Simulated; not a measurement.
NaF (rock salt, Fm-3m) under volume change, the unnamed program at the PBE level (PAW), scaled uniformly.

```tsv
V (Å³/atom)	E − E(relaxed) (meV/atom)	P (GPa)	gap on the k-mesh (eV)
11.817	17.6	5.24	6.60
12.206	[?]	[?]	[?]
12.596	1.8	1.47	6.25
12.986	0.0	0.01	6.09
13.375	1.5	-1.23	5.94
13.765	5.8	-2.28	5.80
14.154	[?]	[?]	[?]
```

### Question
Fill in the missing entries.

### Answer

- 12.206, E − E(relaxed) (meV/atom): 7.4
- 12.206, P (GPa): 3.20
- 12.206, gap on the k-mesh (eV): 6.42
- 14.154, E − E(relaxed) (meV/atom): 12.5
- 14.154, P (GPa): -3.17
- 14.154, gap on the k-mesh (eV): 5.67

### Question
What does a third-order Birch–Murnaghan fit give for V₀, B₀ and B′?

### Answer
V₀ = 12.99 Å³/atom, B₀ = 44.8 GPa, B′ = 4.5.

### Question
How does the gap respond to pressure near equilibrium?

### Answer
dE_g/d ln V ≈ -5.2 eV, so dE_g/dP = −(dE_g/d ln V)/B₀ ≈ 120 meV/GPa (for the gap sampled on this mesh).

Symmetry was held in the PBE relaxation; phonons on a q-mesh show no instability.

Potentials: the later of the program's two PAW sets.
